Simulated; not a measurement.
LaSe (rock salt)

```xyz
2
Lattice="0.0000 3.0533 3.0533 3.0533 0.0000 3.0533 3.0533 3.0533 0.0000" Properties=species:S:1:pos:R:3 pbc="T T T"
La     0.0000     0.0000     0.0000
Se     3.0533     3.0533     3.0533
```

The slice is a {100} plane (indices of the conventional cell) through the point (0.000, 0.000, 0.000) (fractional), spanned by u = [100] and v = [0 1 -1] in vectors of this cell: u (4.32 Å) and v (4.32 Å, at 90° to u). It covers one period; positions are fractions (u, v).

All values below come from PBE (plane waves to 420 eV, PAW, scalar-relativistic). k mesh 13×13×13. Near the nuclei the fields are pseudised (PAW); where an atom keeps semicore shells as valence, they peak there. LaSe is run without spin polarisation. LaSe was relaxed with its symmetry unable to fall.

What is the ELF at the midpoint of the shortest La–Se line in this plane (3.05 Å)?

0.18.

What is the valence density on the shortest La–Se line in this plane (3.05 Å), at its midpoint?

0.21 e/Å³.

Sketch the valence electron density on this plane as a map.


```
v \ u  0.00  0.09  0.19  0.28  0.38  0.47  0.56  0.66  0.75  0.84  0.94
-----  ----  ----  ----  ----  ----  ----  ----  ----  ----  ----  ----
0.94    0.2   0.2   0.1  -0.5  -1.0  -1.1  -1.1  -0.9  -0.3   0.2   0.2
0.84    0.2   0.1  -0.2  -0.7  -0.8  -0.8  -0.8  -0.8  -0.5   0.0   0.2
0.75   -0.2  -0.4  -0.6  -0.6  -0.5  -0.3  -0.4  -0.5  -0.7  -0.5  -0.3
0.66   -0.9  -0.9  -0.7  -0.4  -0.1   0.3   0.2  -0.2  -0.5  -0.8  -0.9
0.56   -1.2  -1.0  -0.7  -0.2   0.5   1.3   1.1   0.2  -0.4  -0.8  -1.1
0.47   -1.2  -1.0  -0.7  -0.2   0.6   1.5   1.3   0.3  -0.3  -0.8  -1.1
0.38   -1.0  -1.0  -0.7  -0.3   0.1   0.6   0.5  -0.1  -0.5  -0.8  -1.0
0.28   -0.5  -0.6  -0.7  -0.6  -0.3  -0.2  -0.2  -0.4  -0.6  -0.7  -0.5
0.19    0.1   0.0  -0.3  -0.7  -0.7  -0.7  -0.7  -0.7  -0.6  -0.2   0.1
0.09    0.2   0.2   0.0  -0.6  -1.0  -1.0  -1.0  -0.9  -0.4   0.1   0.2
0.00    0.1   0.2   0.1  -0.5  -1.0  -1.2  -1.2  -0.9  -0.2   0.2   0.2
```

Values: log₁₀ of the valence density in e/Å³. The scale is logarithmic, as a density can span decades between atoms and voids.
